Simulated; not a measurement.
The relaxed structure here is a generated cell of NbP: the first start was made by a random draw of sites in a space group, and the end was not matched to a known phase here, so it may be hypothetical.

One stationary structure of NbP. Computed with PBEsol (plane waves to 420 eV, PAW, scalar-relativistic).

```
CELL_PARAMETERS angstrom
      4.84297     0.00000     0.00000
      0.00000     4.84297     0.00000
      0.00000     0.00000     4.84297
ATOMIC_POSITIONS crystal
  Nb 0.50000 0.00000 0.00000
  Nb 0.00000 0.50000 0.00000
  Nb 0.00000 0.00000 0.50000
  P  0.00000 0.50000 0.50000
  P  0.50000 0.00000 0.50000
  P  0.50000 0.50000 0.00000
```

Question: Determine the symmetry and give the standard cell with its independent sites.

Answer: Space group Pm-3m (No. 221); a = 4.843 Å, b = 4.843 Å, c = 4.843 Å, α = 90.00°, β = 90.00°, γ = 90.00°

```json
[
 {"atom": "Nb", "site": "3d", "symmetry": "4/mm.m", "x": "0.0000", "y": "0.0000", "z": "0.5000"},
 {"atom": "P", "site": "3c", "symmetry": "4/mm.m", "x": "0.0000", "y": "0.5000", "z": "0.5000"}
]
```

This is the AFLOW prototype AB_cP6_221_c_d (as in NbO).

Question: Give the shortest distances between elements (the closest pairs, up to four, under 3.6 Å).

Answer: Nb–P 2.42 Å; Nb–Nb 3.42 Å; P–P 3.42 Å.

| Quantity | Value |
|---|---|
| Volume per atom | 18.93 Å³ |
| Band gap | no gap (metallic) |
| Density of states at the Fermi level | about 1.5 states/eV/atom (0.05 eV Fermi–Dirac broadening, 10×10×10 k-mesh) |

No spin polarisation in the result. A magnetic state may lie lower.

The run could not lose the symmetry of its start: the end is stationary, and may be a saddle point rather than a minimum.

All atoms sit on sites fixed by symmetry, so only the cell could relax.
